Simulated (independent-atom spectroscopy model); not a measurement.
## WCl₄: microprobe k-ratios

Material: WCl₄, density 4.377 g/cm³ (from a DFT-relaxed cell). k-ratios are calculated against notional pure-element standards by Monte Carlo with 8000 tracks; absorption is included, secondary fluorescence is not, and H to Be give no line.

Beam 15 keV at normal incidence, take-off angle 40°.

```csv
line,mass share (%),k-ratio,k / mass fraction,escaping fraction,mean depth (nm)
W Mα,56.5,0.519,0.92,0.79,400
Cl Kα,43.5,0.368,0.85,0.70,380
```

Run: 0.51 s of CPU time on 1 thread of Intel(R) Xeon(R) Processor @ 2.60GHz (shared host), peak memory 0.87 GiB. The time includes the standards where they had not yet been cached.
